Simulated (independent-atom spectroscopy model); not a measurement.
Calculated thin-foil intensities (RBEB ionisation, xraylib yields and rates) for an ideal detector. Only a fixed set of main lines is modelled (Kα, Kβ; from Sc Lℓ, Lη, Lα, Lβ1-4,6,15, Lγ1-3; from Gd Mα and Mβ, which are rough), and Siegbahn partners within 80 eV are merged at their weighted mean. Lines under 0.5 % are left out. Conditions: 200 keV beam, spectrum up to 20 keV.

**Question.** Which composition gives this spectrum?

```tsv
energy (keV)	relative intensity
0.525	100.0
0.884	1.8
0.907	0.64
1.012	31.9
1.035	12.4
1.107	1.7
1.909	52.9
1.977	16.1
3.954	2.3
4.331	0.74
4.465	60.0
4.827	26.7
4.897	10.5
4.994	0.52
5.157	9.5
5.531	4.3
5.804	2.4
7.822	1.6
8.631	29.9
8.904	32.8
9.572	4.1
10.176	1.9
10.354	13.3
10.511	2.4
10.596	5.9
12.096	2.5
12.466	1.1
```

In this model the signal per atom, relative to the largest, is 0.315 for the peak at 0.525, 0.603 for the peak at 1.012, 1.00 for the peak at 1.909, 0.567 for the peak at 4.465.

A. Ba₂Zn₂Os₃O₅
B. Ba₂ZnOsO₆
C. Ba₂Zn₂OsO₆
D. Ba₂Zn₂Os₂O₇

**Answer.** B. Assignments: 0.525 O Kα1,2, 0.884 Zn Lℓ, 0.907 Zn Lη, 1.012 Zn Lα1,2, 1.035 Zn Lβ1, 1.107 Zn Lβ3,4, 1.909 Os Mα1,2, 1.977 Os Mβ, 3.954 Ba Lℓ, 4.331 Ba Lη, 4.465 Ba Lα1,2, 4.827 Ba Lβ1, 4.897 Ba Lβ3,4, 4.994 Ba Lβ6, 5.157 Ba Lβ2,15, 5.531 Ba Lγ1, 5.804 Ba Lγ2,3, 7.822 Os Lℓ, 8.631 Zn Kα1,2, 8.904 Os Lα1,2, 9.572 Zn Kβ1,3, 10.176 Os Lβ4, 10.354 Os Lβ1, 10.511 Os Lβ3, 10.596 Os Lβ2,15, 12.096 Os Lγ1, 12.466 Os Lγ2,3. Intensity over signal per atom gives O 100.0/0.315 ≈ 320, Zn 31.9/0.603 ≈ 53, Os 52.9/1.00 ≈ 53, Ba 60.0/0.567 ≈ 110, in the ratio 6 : 1 : 1 : 2.
